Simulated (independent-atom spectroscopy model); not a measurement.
# Ca₃Fe₂W₂O₁₂: ion backscattering

Material: Ca₃Fe₂W₂O₁₂, density 5.564 g/cm³ (from a DFT-relaxed cell). Simulated ion backscattering from a thin film (Rutherford cross sections with L'Ecuyer screening, mean atomic weights, no energy loss or resonances); ideal resolution, and atoms about as light as the ion give no peak.

Input settings:

```yaml
task: "rbs"
elements: ["Ca", "Fe", "W", "O"]
counts: [3, 2, 2, 12]
density: 5.564   # g/cm^3
ion: "He"
ion_energy: 2.3   # MeV
scattering_angle: 165   # deg
```

Conditions: 2.3 MeV ⁴He ions, scattering angle 165°.

| energy (keV) | assignment | relative intensity | kinematic factor | cross section (b/sr) |
| --- | --- | --- | --- | --- |
| 842 | O | 6.3 | 0.3659 | 0.0572 |
| 1551 | Ca | 10.9 | 0.6743 | 0.397 |
| 1734 | Fe | 12.4 | 0.7540 | 0.676 |
| 2111 | W | 100.0 | 0.9179 | 5.47 |

Q: How do the shares of the listed intensity compare with the atomic fractions?

A: W: 77.2 % of the intensity, 10.5 % of the atoms; Fe: 9.5 % of the intensity, 10.5 % of the atoms; Ca: 8.4 % of the intensity, 15.8 % of the atoms; O: 4.8 % of the intensity, 63.2 % of the atoms. The Rutherford cross section grows roughly as Z².
